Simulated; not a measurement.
N:
```xyz
4
Lattice="4.4338 0.0000 0.0000 -2.2169 3.8398 0.0000 0.0000 0.0000 7.4934" Properties=species:S:1:pos:R:3 pbc="T T T"
N      0.0000     2.5599     2.4234
N      2.2169     1.2799     5.0700
N      2.2169     1.2799     6.1701
N      0.0000     2.5599     1.3233
```

Relaxed with PBEsol. Special points in fractions of this cell's reciprocal vectors: Γ (0.000, 0.000, 0.000); M (0.500, 0.000, 0.000); K (0.333, 0.333, 0.000); A (0.000, 0.000, 0.500); L (0.500, 0.000, 0.500); H (0.333, 0.333, 0.500).

Q: List the band energies nearest the valence-band maximum at these points for the unnamed program at the PBEsol level (PAW).

A: In eV from the valence-band maximum; about four levels below and three above (degenerate sets whole), none deeper than 8.9 eV; points with the same levels are listed once.

```
k                                below                above
-  -----------------------------------  -------------------
Γ               -1.59 -1.59 -0.68 0.00  7.99 7.99 8.32 8.32
M              -1.70 -1.61 -0.34 -0.13       7.52 7.79 8.01
K        -1.75 -1.75 -1.67 -0.22 -0.22       7.46 7.90 7.90
A  -1.62 -1.62 -1.62 -1.62 -0.32 -0.32  8.15 8.15 8.15 8.15
L              -1.66 -1.66 -0.25 -0.25  7.76 7.76 8.07 8.07
H              -1.73 -1.73 -0.24 -0.24  7.85 7.85 7.92 7.92
```

Space group P6_3/mmc. The workflow started from a Materials Project entry (that database holds measured and hypothetical structures alike); the Crystallography Open Database copy checked does not list it. It is not the usual solid phase (space group No. 205). The PBEsol relaxation kept the symmetry of its start; its stability against distortions is not shown here. The substance is a gas or liquid at ambient conditions. A crystal of weakly bound molecules computed without a dispersion correction: the cell and the soft elastic constants depend strongly on that.

Potentials: the later of the program's two PAW sets.
